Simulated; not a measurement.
Question: Each is relaxed and computed with plane-wave PAW PBE. Which is the only metal?
A. WS2, P6_3/mmc (W on 2c, S on 4f)
B. AlAs, zinc blende
C. InSe, P6_3/mmc (In on 4f, Se on 4f)
D. AlRu2C, P6_3/mmc (Al on 2d, Ru on 4f, C on 2a)

Answer: D, AlRu2C, P6_3/mmc (Al on 2d, Ru on 4f, C on 2a). AlRu2C: metal; WS2: gap 1.62 eV (indirect); AlAs: gap 1.50 eV (indirect); InSe: gap 0.76 eV (direct). Typed or built starts, not in the databases checked: AlRu2C, P6_3/mmc (Al on 2d, Ru on 4f, C on 2a). Relaxed far from the usual cell of the phase: WS2, P6_3/mmc (W on 2c, S on 4f). Weakly bound layers, chains or molecules computed without a dispersion correction, so cells and soft constants are ill determined: WS2, P6_3/mmc (W on 2c, S on 4f); InSe, P6_3/mmc (In on 4f, Se on 4f). All cells were relaxed under the symmetry of their starts (and spin orders); stability against distortions was not tested throughout. Rows with no word on spin ran without spin polarisation. Spin–orbit coupling is left out wherever it is not named.

Potentials: the earlier of the program's two PAW sets.
